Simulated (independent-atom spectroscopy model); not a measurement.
Model calculation of the specular X-ray reflectivity by Parratt recursion with Névot-Croce roughness and Henke factors; no beam divergence or background; θ is the grazing angle of incidence, not 2θ. Photon energy 8047.8 eV (λ = 1.5406 Å).

Q: A film of Ti lies on Si (density 2.33 g/cm³, roughness 0.56 nm). What thickness, density and surface roughness give this curve?

(θ (°), log₁₀ R): (0.070, -0.02), (0.090, -0.02), (0.110, -0.03), (0.130, -0.04), (0.150, -0.04), (0.170, -0.05), (0.190, -0.06), (0.210, -0.07), (0.230, -0.09), (0.250, -0.11), (0.270, -0.16), (0.290, -0.26), (0.310, -0.58), (0.330, -0.80), (0.350, -1.08), (0.370, -1.09), (0.390, -1.51), (0.410, -1.42), (0.430, -1.47), (0.450, -1.90), (0.470, -1.79), (0.490, -1.72), (0.510, -2.07), (0.530, -2.23), (0.550, -1.98), (0.570, -2.10), (0.590, -2.52), (0.610, -2.39), (0.630, -2.22), (0.650, -2.44), (0.670, -2.82), (0.690, -2.56), (0.710, -2.45), (0.730, -2.71), (0.750, -3.04), (0.770, -2.75), (0.790, -2.66), (0.810, -2.93), (0.830, -3.24), (0.850, -2.94)

A: The curve was made with thickness 51.5 nm, density 4.5 g/cm³ and roughness 0.25 nm. In a fit the fringe spacing fixes the thickness, the fringe contrast, and the critical angle where the film's is the higher one, the density, and the decay at high angle the roughness. Three successive clear minima on this grid, from 0.67° to 0.83°, give λ/(2Δsin θ) ≈ 55 nm without a refraction correction.
